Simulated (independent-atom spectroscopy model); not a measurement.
## X-ray reflectivity of MoS₂ / Pt / WO₃ / SiO₂ / Si

Model calculation of the specular X-ray reflectivity by Parratt recursion with Névot-Croce roughness and Henke factors; no beam divergence or background; θ is the grazing angle of incidence, not 2θ. Photon energy 10000 eV; layers from the top.

```
layer  density (g/cm³)  thickness (nm)  roughness of its top (nm)
 MoS₂             4.67            9.87                        0.8
   Pt            20.71            7.57                        0.8
  WO₃             6.34            2.45                       0.31
 SiO₂             2.01            5.17                       0.82
   Si             2.33       substrate                       0.84
```

(θ (°), log₁₀ R): (0.080, -0.01), (0.110, -0.02), (0.140, -0.02), (0.170, -0.03), (0.200, -0.04), (0.230, -0.05), (0.260, -0.07), (0.290, -0.11), (0.320, -0.17), (0.350, -0.24), (0.380, -0.25), (0.410, -0.25), (0.440, -0.29), (0.470, -0.40), (0.500, -0.60), (0.530, -0.92), (0.560, -1.36), (0.590, -1.84), (0.620, -2.35), (0.650, -3.28), (0.680, -3.28), (0.710, -2.41), (0.740, -2.09), (0.770, -1.98), (0.800, -1.99), (0.830, -2.11), (0.860, -2.30), (0.890, -2.53), (0.920, -2.72), (0.950, -2.85), (0.980, -3.00), (1.010, -3.25), (1.040, -3.69), (1.070, -3.97), (1.100, -3.54), (1.130, -3.24), (1.160, -3.10), (1.190, -3.09), (1.220, -3.15), (1.250, -3.25)

The reflectivity stays below one half from 0.47° on. Away from its ends the grid shows 2 minima deeper than 0.02 in log₁₀ R, and log₁₀ R is -3.2 at 1.25°.
